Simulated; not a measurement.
V3Si (A15, Cr3Si type)

```xyz
8
Lattice="4.6776 0.0000 0.0000 0.0000 4.6776 0.0000 0.0000 0.0000 4.6776" Properties=species:S:1:pos:R:3 pbc="T T T"
V      1.1694     0.0000     2.3388
V      3.5082     0.0000     2.3388
V      0.0000     2.3388     1.1694
V      0.0000     2.3388     3.5082
V      2.3388     1.1694     0.0000
V      2.3388     3.5082     0.0000
Si     0.0000     0.0000     0.0000
Si     2.3388     2.3388     2.3388
```

The slice is a {110} plane (indices of the conventional cell) through the point (0.000, 0.500, 0.750) (fractional), spanned by u = [100] and v = [011] in vectors of this cell: u (4.68 Å) and v (6.62 Å, at 90° to u). It covers one period; positions are fractions (u, v).

Calculation: r2SCAN (plane waves to 500 eV, PAW, scalar-relativistic). k mesh 10×10×10. Near the nuclei the fields are pseudised (PAW); where an atom keeps semicore shells as valence, they peak there. Relaxed V3Si ends ferromagnetic. V3Si was relaxed with its symmetry unable to fall. The magnetic order is the one the run started from; other orders were not tried.

Q: Predict the map of the electrostatic potential energy of an electron, from the cell's mean on the slice.

A: 
| v \ u | 0.00 | 0.15 | 0.30 | 0.45 | 0.60 | 0.75 | 0.90 |
|---|---|---|---|---|---|---|---|
| 0.96 | x | x | 8.4 | 3.5 | 5.7 | 6.3 | x |
| 0.86 | x | 6.5 | 8.2 | x | x | 9.2 | 3.2 |
| 0.75 | 10.4 | 8.1 | 6.0 | 6.2 | 6.3 | 6.2 | 9.3 |
| 0.64 | 8.7 | x | x | 7.4 | 4.3 | x | 4.5 |
| 0.54 | 7.9 | 4.4 | 2.7 | 9.4 | 7.8 | <2.0 | 6.2 |
| 0.43 | x | 6.0 | 9.6 | 7.2 | 8.1 | 9.5 | 2.7 |
| 0.32 | x | 6.2 | 2.6 | x | x | 7.1 | 2.8 |
| 0.21 | 7.4 | 9.7 | x | x | x | 6.8 | 8.9 |
| 0.11 | x | x | 8.5 | x | 3.0 | 8.7 | x |
| 0.00 | x | x | 8.9 | 6.7 | 8.0 | 6.2 | x |

Values: electrostatic potential energy of an electron, from the cell's mean, in eV. Points within 1 Å of a nucleus are blanked (x), as the pseudised field means little there. Values under 2 eV are set to 2. The zero, the cell's mean, hangs on the PAW cores.
